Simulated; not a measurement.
In r²SCAN in a plane-wave PAW code, LaAl2Si2 in the trigonal phase (P-3m1; La on 1a, Al on 2d, Si on 2d) relaxes to a = 4.227 Å, c = 7.042 Å. Against the elements it lies at -0.46 eV/atom, with no fitted shifts.

Electronic character: metallic (no gap).

The first step of the workflow began from a Materials Project structure, measured or hypothetical; the Crystallography Open Database copy checked does not list it. Whether it is the stable phase at ambient conditions was not checked. The r²SCAN relaxation kept the symmetry of its start; its stability against distortions is not shown here. The references are the lowest solids computed at this level, not always the standard phases. Scalar-relativistic: spin–orbit coupling is off unless named, which matters more the heavier the elements.

Potentials: the later of the program's two PAW sets.
